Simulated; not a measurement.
Molecular dynamics on a 1×1×1 supercell (6 atoms) of HfNI (R-3m), relaxed with r2SCAN+rVV10. Forces come from PBEsol: a Nosé-Hoover thermostat at fixed volume, 450 K, steps of 1.5 fs. Spin polarisation is off, nuclei are classical, and the run is far too short for thermal averages.

```yaml
crystal:
  lattice:
    - [1.8438740651, 1.0645611878, 10.4917039835]
    - [-1.8438740651, 1.0645611878, 10.4917039835]
    - [0.0, -2.1291223756, 10.4917039835]
  atoms:
    - { symbol: Hf, position: [0.7931574142, 0.7931574142, 0.7931574142] }
    - { symbol: Hf, position: [0.2068425858, 0.2068425858, 0.2068425858] }
    - { symbol: I, position: [0.3901108658, 0.3901108658, 0.3901108658] }
    - { symbol: I, position: [0.6098891342, 0.6098891342, 0.6098891342] }
    - { symbol: "N", position: [0.139176777, 0.139176777, 0.139176777] }
    - { symbol: "N", position: [0.860823223, 0.860823223, 0.860823223] }
kpoints:
  mp_grid: { grid: [4, 4, 4] }
hamiltonian:
  xc: pbesol
scf:
  occupations: { method: fermi_dirac, width: 0.039 }
md:
  ensemble: nvt_nose_hoover
  temperature: 450
  timestep: 1.5
  n_steps: 20
  initial_velocities: maxwell_boltzmann
  seed: 5093
```

Command: `dft run input.yaml --threads 4 --pin off --max-ram 4608MiB --backend cpu --events-out ev --progress --plain --runs-dir out`.

Question: It ran on 4 threads of Arm Neoverse N1, on a shared host, load about 0.8 per core. About how long did it take, and how much host memory at the peak?

Answer: About 2.2 min, with a peak of 0.65 GiB.

```tsv
step	t (fs)	T (K)	free energy F from step 0 (meV/atom)	kinetic energy (meV/atom)	largest force (eV/Å)
0	0	450	0.0	48.5	0.20
1	1.5	445	0.6	47.9	0.26
2	3	436	1.5	46.9	0.40
3	4.5	424	2.9	45.6	0.54
4	6	409	4.4	44.1	0.66
5	7.5	393	6.2	42.3	0.78
6	9	377	7.9	40.6	0.88
7	10.5	361	9.7	38.8	0.96
8	12	346	11.3	37.2	1.02
9	13.5	333	12.7	35.8	1.06
10	15	322	13.9	34.7	1.08
11	16.5	314	14.8	33.9	1.08
12	18	309	15.3	33.3	1.06
13	19.5	306	15.7	33.0	1.02
14	21	306	15.8	32.9	0.96
15	22.5	306	15.7	33.0	0.89
16	24	308	15.6	33.1	0.91
17	25.5	309	15.5	33.3	0.94
18	27	310	15.5	33.3	0.96
19	28.5	309	15.7	33.3	0.98
20	30	306	16.0	33.0	0.99
```

The temperature starts at 450 K, is lowest at step 14 (306 K, 21 fs) and ends at 306 K. The thermostat hasn't had time to restore it. The atoms start on their lattice sites with kinetic energy alone, so much of it first passes into potential energy. By the last step the atoms have moved 0.07 Å in the root mean square, the drift of the whole cell taken out, 0.11 Å at most.

Positions (Å) and forces (eV/Å) at step 20:
```
Hf   0.007   0.081  24.918    -0.309  -0.652   0.680
Hf   0.006  -0.033   6.515    -0.256   0.333  -0.172
I   -0.042   0.000  12.265     0.106   0.113   0.025
I    0.027  -0.070  19.272    -0.059   0.091  -0.604
N   -0.019   0.035   4.344     0.180   0.120   0.166
N   -0.025  -0.009  27.100     0.339  -0.006  -0.095
```
